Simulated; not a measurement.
Si:
Space group Ia-3 (No. 206); a = 6.6474 Å, b = 6.6474 Å, c = 6.6474 Å, α = 90.00°, β = 90.00°, γ = 90.00°

```json
[
 {"atom": "Si", "site": "16c", "symmetry": ".3.", "x": "0.1007", "y": "0.1007", "z": "0.1007"}
]
```
(The calculation used a cell of 8 atoms; values per cell refer to that cell.)

Relaxed with r²SCAN.

**Question.** Decompose the optical modes at the zone centre into irreducible representations, and say which are infrared and Raman allowed.

**Answer.** Point group m-3: Γ_opt = Ag + Au + Eg + Eu + 3Tg + 2Tu. Infrared: Tu. Raman: Ag, Eg, Tg.

**Question.** Assign frequencies (DFPT, r²SCAN (plane waves, PAW)).

**Answer.** Tg 173, Tu 181, Au 185, Tg 386, Tu 398, Ag 420, Tg 438, Eu 447, Eg 454 cm⁻¹.

The workflow started from an entry of the Crystallography Open Database (COD), which files this formula under 3 space groups. It is not the phase usual at ambient conditions (space group No. 227). The cell was relaxed with r²SCAN under the symmetry of its start; whether a distortion lowers the energy is not shown. As this level gives no gap, phonon frequencies hold no LO–TO term and depend on the k-mesh and smearing (Fermi–Dirac, 0.1 eV here).

Potentials: the later of the program's two PAW sets.
